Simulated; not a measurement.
SnTePbSe in space group R3m (No. 160; Sn on 3a, Te on 3a, Pb on 3a, Se on 3a) at seven volumes, LDA in a plane-wave PAW code, shape and atoms relaxed at each. One row is withheld.

```
V (Å³/atom)  P (GPa)
-----------  -------
26.260          6.24
27.126          3.81
27.991          1.75
28.857          0.00
29.723             ?
30.588         -2.73
31.454         -3.80
```

Q: Fit the shown pressures and predict the withheld one.

A: P = (3/2)B₀(x^(7/2) − x^(5/2))[1 + (3/4)(B′ − 4)(x − 1)] with x = (V₀/V)^(2/3). Least squares on the six rows gives V₀ = 28.859 Å³/atom, B₀ = 53.5 GPa, B′ = 4.48. At V = 29.723, x = 0.9805 and P = -1.48 GPa. The run itself gave -1.48 GPa.

The first step of the workflow began from a Materials Project structure, measured or hypothetical; the Crystallography Open Database copy checked does not list it. With Sn and Pb taken as one species the cell has the higher symmetry R-3m, so it may be an ordered model of a mixed-site phase. Its standing as an ambient phase is unchecked. The LDA relaxation kept the symmetry of its start; of distortions, only those at the zone centre were tested. Scalar-relativistic: spin–orbit coupling is off unless named, which matters more the heavier the elements.

Potentials: the later of the program's two PAW sets.
